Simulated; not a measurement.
Pt$_{2}$Au: input and output

input.yaml

```yaml
crystal:
  lattice:
    - [0.0, 3.64936, 3.64936]
    - [3.64936, 0.0, 3.64936]
    - [3.64936, 3.64936, 0.0]
  atoms:
    - { symbol: Au, position: [0.0, 0.0, 0.0] }
    - { symbol: Au, position: [0.25, 0.25, 0.25] }
    - { symbol: Pt, position: [0.625, 0.625, 0.625] }
    - { symbol: Pt, position: [0.125, 0.625, 0.625] }
    - { symbol: Pt, position: [0.625, 0.625, 0.125] }
    - { symbol: Pt, position: [0.625, 0.125, 0.625] }
  symmetry: { tolerance: 0.0003 }
kpoints:
  mp_grid: { grid: [8, 8, 8], shift: [0, 0, 0] }
  band_path:
    path:
      - [0.0, 0.0, 0.0]
      - [0.5, 0.0, 0.5]
      - [0.625, 0.25, 0.625]
      - [0.375, 0.375, 0.75]
      - [0.0, 0.0, 0.0]
      - [0.5, 0.5, 0.5]
      - [0.5, 0.25, 0.75]
      - [0.5, 0.0, 0.5]
    npoints: 8
magnetization:
  spin_polarized: false
scf:
  occupations: { method: fermi_dirac }
  lower_state_search: "off"
  max_iter: 200
hamiltonian:
  pseudopotentials: { kind: paw }
  xc: r2scan
basis:
  ecutwfc: 500
  fft_grid_basis: typed
output:
  forces: true
  stress: true
  eigenvalues: true
  bader: true
  populations: true
  elf: true
  write_potential: true
  volumetric_format: npy
  dos:
    e_range: [-12, 8]
    de: 0.05
    projected: { site_lists: { Au: [Au], Pt: [Pt] } }
checkpoint:
  read: saved_state
```

The run starts from an earlier solution of this cell. 

Parts of the output:

```
SCF iter   1: F=-76472.8375 eV  Δρ=4.30e-3  dr2=6.51e-3  dr2_τ=4.31e-3
SCF iter   2: F=-76472.8410 eV  Δρ=2.39e-3  dr2=1.46e-3  dr2_τ=4.14e-4
SCF iter   3: F=-76472.8413 eV  Δρ=3.91e-4  dr2=5.67e-5  dr2_τ=1.87e-5
SCF iter   4: F=-76472.8414 eV  Δρ=7.52e-5  dr2=4.49e-6  dr2_τ=4.82e-7
SCF iter   5: F=-76472.8414 eV  Δρ=2.44e-5  dr2=4.06e-7  dr2_τ=6.73e-8
SCF iter   6: F=-76472.8414 eV  Δρ=5.95e-6  dr2=2.18e-8  dr2_τ=1.65e-9
Free energy (F): -76472.8414 eV
Harris-Foulkes:  -76472.8414 eV  (|F-HF|=1.78e-8)
Internal energy: -76472.7199 eV  (E = F + TS)
E sigma→0 (E₀):  -76472.7806 eV
Entropy (-TS):   -0.1214 eV (-20.241 meV/atom)
Fermi energy:    21.2290 eV
--- Per-component energies (eV) ---
  E_band       = -1120.2733
  E_kinetic    = 3774.6852
  E_local      = -9831.8461  (includes V_loc(G=0)·N_el)
  E_nonlocal   = 965.0998
  E_hartree    = 3878.8416
  E_xc         = -1438.7305
  E_vxc        = -1966.2545  (∫ρ·V_xc dr)
  E_paw        = -57386.1745  (= ΣΔE_a)
  E_vpaw       = -1947.7666  (= ΣTr[D̂ρ^β])
  E_aug_tail   = 0.0021  (compensation charges beyond the density's cutoff)
  E_vtau       = 128.1232  (kinetic-family band-sum trace: ∫τ·v_τ [+ j·A + Jᵃ·Aᵃ] dr)
  E_ewald      = -16433.3189
  E_core_change = -1.2786  (= ΣΔE_core)
  E_smearing   = -0.1214  (= −TS)
--- Stress (GPa, compression-positive) ---
       11.7851       0.0000       0.0000
        0.0000      11.7851       0.0000
        0.0000       0.0000      11.7851
  P = ⅓ Tr σ = 11.7851 GPa (117.851 kbar)
--- Löwdin populations: 6 sites ---
  site symbol       q [e]
     0     Au     18.6274
     1     Au     18.6274
     2     Pt     18.0184
     3     Pt     18.0184
     4     Pt     18.0184
     5     Pt     18.0184
  spilling = 0.0061 (of n_electrons = 110.0000)
--- Bader charges: 6 sites ---
  site symbol  charge [e]  shift [e]
     0     Au      0.1780     0.0000
     1     Au      0.1780     0.0000
     2     Pt     -0.0890     0.0000
     3     Pt     -0.0890     0.0000
     4     Pt     -0.0890     0.0000
     5     Pt     -0.0890     0.0000
```

Origin: a known structure type with other elements, at an estimated volume, so it need not be a known compound.

Timing: the run behind this (6 atoms in its input) took 60 s on one thread (processor not recorded). The program was a development build.
